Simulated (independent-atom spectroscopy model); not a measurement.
# X-ray reflectivity of Al₂O₃ / Si / Si₃N₄ / ZnO / MgO

Calculated: specular X-ray reflectivity by Parratt recursion with Névot-Croce roughness and Henke factors; no beam divergence or background; θ is the grazing angle of incidence, not 2θ. Photon energy 8047.8 eV; layers from the top.

```
layer  density (g/cm³)  thickness (nm)  roughness of its top (nm)
Al₂O₃              3.9            1.64                       0.55
   Si             2.15            22.3                       0.55
Si₃N₄             2.93            29.2                       0.43
  ZnO             5.47             8.7                       0.13
  MgO             3.58       substrate                       0.66
```

(θ (°), log₁₀ R): (0.070, 0.00), (0.090, -0.01), (0.110, -0.01), (0.130, -0.01), (0.150, -0.01), (0.170, -0.02), (0.190, -0.03), (0.210, -0.05), (0.230, -0.16), (0.250, -0.28), (0.270, -0.35), (0.290, -0.32), (0.310, -0.61), (0.330, -0.95), (0.350, -0.83), (0.370, -1.72), (0.390, -1.04), (0.410, -1.06), (0.430, -2.12), (0.450, -1.80), (0.470, -1.53), (0.490, -2.23), (0.510, -2.63), (0.530, -1.95), (0.550, -2.11), (0.570, -2.49), (0.590, -2.46), (0.610, -2.37), (0.630, -2.36), (0.650, -2.67), (0.670, -3.63), (0.690, -2.58), (0.710, -2.37), (0.730, -2.82), (0.750, -3.22), (0.770, -2.45), (0.790, -2.42), (0.810, -3.12), (0.830, -3.47), (0.850, -2.70), (0.870, -2.83), (0.890, -3.95), (0.910, -3.09), (0.930, -2.73), (0.950, -2.93), (0.970, -3.60), (0.990, -3.48), (1.010, -3.22), (1.030, -3.37), (1.050, -3.80), (1.070, -3.70), (1.090, -3.32), (1.110, -3.21), (1.130, -3.44), (1.150, -4.02), (1.170, -3.63), (1.190, -3.39), (1.210, -3.72), (1.230, -5.13), (1.250, -3.62)

The reflectivity stays below one half from 0.27° on. Away from its ends the grid shows 14 minima deeper than 0.02 in log₁₀ R, and log₁₀ R is -3.6 at 1.25°. Above the critical angle this step would barely resolve the fastest fringes.
